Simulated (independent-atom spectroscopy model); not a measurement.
# Electron backscattering and penetration of ThSO

Material: ThSO, density 8.8 g/cm³ (from a cell in the Crystallography Open Database). Simulated by single-scattering Monte Carlo in a thick homogeneous target (6000 tracks per energy, so values carry statistical noise): Dirac partial-wave elastic cross sections of free atoms and continuous slowing down by the Joy-Luo formula, without straggling or secondary electrons. Tracks are followed down to 3 % of the beam energy or 100 eV, whichever is larger.

Beam tilt 0° from the normal.

```tsv
beam (keV)	backscatter coefficient	mean exit energy / beam energy	depth holding 99 % of tracks (nm)	median deposition depth (nm)	radius holding 90 % of exits (nm)
2	0.38	0.71	44	12	19
5	0.41	0.74	150	42	66
25	0.45	0.77	1600	460	800
```

Run: 1.2 s of CPU time on 1 thread of Intel(R) Xeon(R) Processor @ 2.60GHz (shared host), peak memory 0.87 GiB.
